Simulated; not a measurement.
CeO2:
```
CeO2
1.0
    0.00000     2.71868     2.71868
    2.71868     0.00000     2.71868
    2.71868     2.71868     0.00000
Ce O
1 2
Direct
  0.00000   0.00000   0.00000
  0.75000   0.75000   0.75000
  0.25000   0.25000   0.25000
```

Tensor components refer to the Cartesian frame of this cell.

### Question
Give the high-frequency dielectric tensor and the Born effective charge tensors of the independent atoms from DFPT, the unnamed program at the r²SCAN level (PAW).

### Answer

ε∞:
```
6.94  0.00  0.00
0.00  6.94  0.00
0.00  0.00  6.94
```
Z* of atom 1 (Ce), rows: field, columns: displacement, in e:
```
5.73  0.00  0.00
0.00  5.73  0.00
0.00  0.00  5.73
```
Z* of atom 2 (O), rows: field, columns: displacement, in e:
```
-2.86   0.00   0.00
 0.00  -2.86   0.00
 0.00   0.00  -2.86
```

Static charges for comparison (Bader): Ce1 +2.40, O2 -1.20 e. Born charges measure polarisation by displacement and can exceed these by far.

Space group Fm-3m (fluorite). The r²SCAN relaxation started from a hypothetical brookite-type cell and ended in fluorite, which has higher symmetry; phonons on a q-mesh show no instability. The workflow began spin-polarised and lost its moments. The volume moved by -22 % from the start of the relaxation. The 4f shell is in the valence. No Hubbard U is applied. Scalar-relativistic: spin–orbit coupling is off unless named, which matters more the heavier the elements.

Potentials: the later of the program's two PAW sets.
